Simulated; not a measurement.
CdInNO in space group P3m1 (No. 156; In on 1b, Cd on 1c, O on 1b, N on 1c) under volume change, plane-wave PAW PBE, shape and atoms relaxed at each volume.

```json
[
 {"V (Å³/atom)": "14.956", "E − E(relaxed) (meV/atom)": "53.0", "P (GPa)": "12.55"},
 {"V (Å³/atom)": "15.449", "E − E(relaxed) (meV/atom)": "___", "P (GPa)": "___"},
 {"V (Å³/atom)": "15.942", "E − E(relaxed) (meV/atom)": "5.2", "P (GPa)": "3.49"},
 {"V (Å³/atom)": "16.435", "E − E(relaxed) (meV/atom)": "0.0", "P (GPa)": "0.00"},
 {"V (Å³/atom)": "16.928", "E − E(relaxed) (meV/atom)": "4.7", "P (GPa)": "-2.95"},
 {"V (Å³/atom)": "17.421", "E − E(relaxed) (meV/atom)": "___", "P (GPa)": "___"},
 {"V (Å³/atom)": "17.914", "E − E(relaxed) (meV/atom)": "37.7", "P (GPa)": "-7.52"}
]
```

Q: Some entries are withheld; supply them.

A: 
- 17.421, E − E(relaxed) (meV/atom): 17.7
- 17.421, P (GPa): -5.43
- 15.449, E − E(relaxed) (meV/atom): 22.2
- 15.449, P (GPa): 7.64

Q: What does a third-order Birch–Murnaghan fit give for V₀, B₀ and B′?

A: V₀ = 16.43 Å³/atom, B₀ = 107 GPa, B′ = 4.7.

The start of the workflow was typed in or built on a structure type; neither database checked (COD, Materials Project) lists it. Its standing as an ambient phase is unchecked. Symmetry was held in the PBE relaxation; its stability against distortions is not shown here.

Potentials: the earlier of the program's two PAW sets.
